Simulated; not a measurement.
With the unnamed program at the PBE level (PAW), SiO₂ in the cubic phase (Fd-3m; Si on 8a, O on 16c) relaxes to a = 7.461 Å. Si has 4 nearest neighbours from 1.62 Å (tetrahedral); O has 2 nearest neighbours from 1.62 Å (linear). Against the elements it lies at -2.75 eV/atom, with no fitted shifts.

It is gapped at this level: 5.37 eV (smallest direct gap 5.38 eV). The valence maximum lies on the Γ–L line, 92 % of the way from Γ and the conduction minimum at Γ. Electrons at the band edge weigh 0.58 mₑ (isotropic).

An equation-of-state fit gives a bulk modulus of 1450 kbar.

This is a known high-temperature phase of the composition, computed here at zero pressure and temperature. The cell was relaxed with PBE under the symmetry of its start; whether a distortion lowers the energy is not shown. The references are the lowest solids computed at this level, not always the standard phases (solids in place of the gases).

Potentials: the later of the program's two PAW sets.
